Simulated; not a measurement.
With PBEsol (plane waves, PAW), ZrPbO₃ in the cubic perovskite structure (Pm-3m) relaxes to a = 4.141 Å. Zr has 6 nearest neighbours from 2.07 Å (octahedral); O has 2 nearest neighbours from 2.07 Å (linear). Its formation energy from the elements is -2.43 eV/atom, with no fitted shifts.

It is gapped at this level: 2.34 eV (smallest direct gap 2.36 eV). The valence maximum lies at M and the conduction minimum at X (3 equivalent valleys). HSE06 on the same cell gives 3.48 eV. Gap from PBEsol with spin–orbit coupling: 2.01 eV. Electrons at the band edge weigh 0.19, 0.33, 0.33 mₑ (principal values).

The bulk modulus is 169 GPa. The relaxed-ion elastic constants in GPa are C11 = 325, C12 = 91.8, C44 = 64.7. The elastic constants imply a Debye temperature near 437 K. Perturbation theory gives ε∞ = 6.96. Born charges are Zr +5.92, Pb +3.92, O -3.28 e. The phonon dispersion is unstable, down to 176i cm⁻¹. Without the LO–TO term the highest mode at Γ lies at 16.49 THz.

The first step of the workflow began from a Materials Project structure, measured or hypothetical; the Crystallography Open Database copy checked does not list it. COD files the formula under space group No. 38, 55. Whether it is the stable phase at ambient conditions was not checked. Symmetry was held in the PBEsol relaxation. The run is not spin-polarised. The references are the lowest solids computed at this level, not always the standard phases (solids in place of the gases). Scalar-relativistic: spin–orbit coupling is off unless named, which matters more the heavier the elements.

Potentials: the later of the program's two PAW sets.
